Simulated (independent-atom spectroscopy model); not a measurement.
# NaMoO₂: neutron scattering length density

Material: NaMoO₂, density 5.304 g/cm³ (from a DFT-relaxed cell). Calculated from tabulated bound coherent scattering lengths (real part) and cross sections, with absorption scaled as 1/v; nuclear scattering only.

Wavelength 6 Å.

```
Scattering length density                                : 4.65 × 10⁻⁶ Å⁻²
Critical q                                               : 0.0153 Å⁻¹
Absorption coefficient                                   : 0.213 cm⁻¹
Incoherent coefficient                                   : 0.0351 cm⁻¹
N × coherent cross section (no crystal structure)        : 0.334 cm⁻¹
1/e length, absorption and incoherent                    : 40.4 mm
X-ray scattering length density at Cu Kα (rₑNΣf₁, Henke) : 41.3 × 10⁻⁶ Å⁻²
```
